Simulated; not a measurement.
The relaxed structure here is a generated cell of ZnAu: the first start was made by placing the elements on the sites of a structure type, and the end was not matched to a known phase here, so it may be hypothetical. Known forms of ZnAu include space group No. 221.

One starting cell of ZnAu (a generated cell, ZnAu built in the AFLOW prototype AB_oF8_69_a_b (B24, as in TlF)) was relaxed twice with the program (plane waves, PAW, scalar-relativistic): with PBEsol at 420 eV and with PBE at 420 eV. The PBEsol result:

Space group Fm-3m (No. 225); a = b = c = 5.1834 Å, α = β = γ = 90.00°

```json
[
 {"atom": "Au", "site": "4a", "symmetry": "m-3m", "x": "0.0000", "y": "0.0000", "z": "0.0000"},
 {"atom": "Zn", "site": "4b", "symmetry": "m-3m", "x": "0.5000", "y": "0.5000", "z": "0.5000"}
]
```
(The calculation used a cell of 2 atoms; values per cell refer to that cell.)

```json
[
 {"quantity": "space group", "PBEsol": "Fm-3m", "PBE": "Fm-3m"},
 {"quantity": "volume (Å³/atom)", "PBEsol": "17.41", "PBE": "[?]"},
 {"quantity": "a (Å)", "PBEsol": "5.183", "PBE": "[?]"},
 {"quantity": "gap (eV, no spin-orbit coupling)", "PBEsol": "0.00", "PBE": "[?]"},
 {"quantity": "highest phonon at the sampled q (cm⁻¹)", "PBEsol": "190", "PBE": "[?]"},
 {"quantity": "softest mode (cm⁻¹)", "PBEsol": "65i", "PBE": "[?]"},
 {"quantity": "energy after following the soft phonon mode at (½, ½, 0) (P4/nmm), against the parent (eV/atom)", "PBEsol": "-0.16", "PBE": "[?]"}
]
```

### Question
What does PBE give for the same quantities?

### Answer

- volume (Å³/atom), PBE: 18.55
- a (Å), PBE: 5.294
- gap (eV, no spin-orbit coupling), PBE: 0.00
- highest phonon at the sampled q (cm⁻¹), PBE: 170
- softest mode (cm⁻¹), PBE: 55i
- energy after following the soft phonon mode at (½, ½, 0) (P4/nmm), against the parent (eV/atom), PBE: -0.11

Both levels end in the same structure; PBE's volume is 6.5 % larger. Neither column is exact.

No spin polarisation in the result.

The run could not lose the symmetry of its start, so the end can be a saddle point.

All atoms sit on sites fixed by symmetry, so only the cell could relax.

The program is an electronic-structure code.
